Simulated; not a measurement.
YN (rock salt, space group No. 225), the unnamed program at the r²SCAN level (PAW): ε∞ = 9.57, cell volume 29.34 Å³. Infrared-active transverse modes:

```csv
ω_TO (cm⁻¹),oscillator strength S_xx (e²/amu)
194.5,1.521
```

Compute the static dielectric constant.

Each mode adds (4.921e7/V) S/ω²: 67.45. So ε0 = 77.0.

What LO frequency does the Lyddane–Sachs–Teller relation give?

ω_LO = ω_TO √(ε0/ε∞) = 552 cm⁻¹.

Space group Fm-3m (rock salt). The cell was relaxed with r²SCAN under the symmetry of its start; of distortions, only those at the zone centre were tested. The run is not spin-polarised. Spin–orbit coupling is left out wherever it is not named.

Potentials: the later of the program's two PAW sets.
